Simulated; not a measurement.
Ni₂Si (Co2Si type, space group Pnma)

```
CELL_PARAMETERS angstrom
      4.91562     0.00000     0.00000
      0.00000     3.69821     0.00000
      0.00000     0.00000     7.00799
ATOMIC_POSITIONS crystal
  Ni 0.54224 0.25000 0.79250
  Ni 0.04224 0.25000 0.70750
  Ni 0.45776 0.75000 0.20750
  Ni 0.95776 0.75000 0.29250
  Ni 0.17148 0.25000 0.06027
  Ni 0.67148 0.25000 0.43973
  Ni 0.82852 0.75000 0.93973
  Ni 0.32852 0.75000 0.56027
  Si 0.70828 0.25000 0.11341
  Si 0.20828 0.25000 0.38659
  Si 0.29172 0.75000 0.88659
  Si 0.79172 0.75000 0.61341
```

The slice is a (001) plane (indices of the conventional cell) through the point (0.671, 0.250, 0.440) (fractional), spanned by u = [010] and v = [100] in vectors of this cell: u (3.70 Å) and v (4.92 Å, at 90° to u). It covers one period; positions are fractions (u, v).

Method: PBEsol (plane waves to 420 eV, PAW, scalar-relativistic). k mesh 8×10×6. These are valence fields of a PAW run, semicore shells included where kept as valence: close to a nucleus they are smooth pseudo fields. Ni2Si is run without spin polarisation. Ni2Si was relaxed with its symmetry unable to fall. Relaxed Ni2Si has the space group of a phase filed in the COD or a table of measured cells, and wasn't matched to it further.

Three fields on this plane, each scaled to ten steps between its own extremes (0 low, 9 high; the total valence density on a logarithmic scale, the potential cut 8 eV below its top; x marks points blanked near nuclei; v = 0 in the bottom row):

Map A
```
|xxxxxx0133333310xxxxx|
|xxxxxx0122222210xxxxx|
|xxxxx001221122100xxxx|
|xxxxx012111111210xxxx|
|xxx1122210000122211xx|
|333344310000001344333|
|777765310xxxx01356777|
|xx998631xxxxxx136899x|
|xxxx9741xxxxxx1479xxx|
|xxxxx852xxxxxx258xxxx|
|xxxxx962xxxxxx269xxxx|
|xxxxxx731xxxx137xxxxx|
|xxxxxx8420000248xxxxx|
|xxxxxx8531111358xxxxx|
|xxxxx975322223579xxxx|
|xxxxx864322223468xxxx|
|xxxx86432111123468xxx|
|xx776532100001235677x|
|766543210000001234566|
|444432211111111223444|
|222222222222222222222|
|000123333333333332100|
|xxx0124444554444210xx|
|xxxxx145666666541xxxx|
|xxxxx135666666531xxxx|
|xxxxxx2456666542xxxxx|
|xxxxxx1345555431xxxxx|
|xxxxxx0234444320xxxxx|
```

Map B
```
|xxxxxx6310000136xxxxx|
|xxxxxx4200000024xxxxx|
|xxxxx731000000137xxxx|
|xxxxx521111111125xxxx|
|xxx8632222332222368xx|
|998654334555543345689|
|887654456xxxx65445678|
|xx776667xxxxxx766677x|
|xxxx7778xxxxxx8777xxx|
|xxxxx889xxxxxx988xxxx|
|xxxxx989xxxxxx989xxxx|
|xxxxxx888xxxx888xxxxx|
|xxxxxx7777777777xxxxx|
|xxxxxx7655555567xxxxx|
|xxxxx765444444567xxxx|
|xxxxx544444444445xxxx|
|xxxx54434444443445xxx|
|xx543333456654333344x|
|433322335677653322333|
|332222346788764322223|
|332222346888864322223|
|665433346788764333456|
|xxx7544567777654457xx|
|xxxxx655566665556xxxx|
|xxxxx865555555568xxxx|
|xxxxxx7544444457xxxxx|
|xxxxxx7432222347xxxxx|
|xxxxxx7321111237xxxxx|
```

Map C
```
|xxxxxx5799999974xxxxx|
|xxxxxx6899999986xxxxx|
|xxxxx379999999973xxxx|
|xxxxx689998899986xxxx|
|xxx2578887777888752xx|
|123578876544567887532|
|113467764xxxx46776431|
|xx024554xxxxxx455420x|
|xxxx1343xxxxxx3431xxx|
|xxxxx132xxxxxx231xxxx|
|xxxxx022xxxxxx220xxxx|
|xxxxxx133xxxx231xxxxx|
|xxxxxx2444334442xxxxx|
|xxxxxx3566666653xxxxx|
|xxxxx046777777640xxxx|
|xxxxx257777777752xxxx|
|xxxx14677666677641xxx|
|xx024677655556776420x|
|234577775433457777543|
|666788865322356888766|
|667888765322356788876|
|345678765322356787654|
|xxx3577654334567753xx|
|xxxxx566544445665xxxx|
|xxxxx256655556652xxxx|
|xxxxxx5666666664xxxxx|
|xxxxxx4677777764xxxxx|
|xxxxxx4788888874xxxxx|
```

Question: Assign the maps to these fields: electron localisation function (ELF); valence electron density; electrostatic potential energy of an electron, from the cell's mean.

Answer: A is the electron localisation function (ELF); B is the valence electron density; C is the electrostatic potential energy of an electron, from the cell's mean.
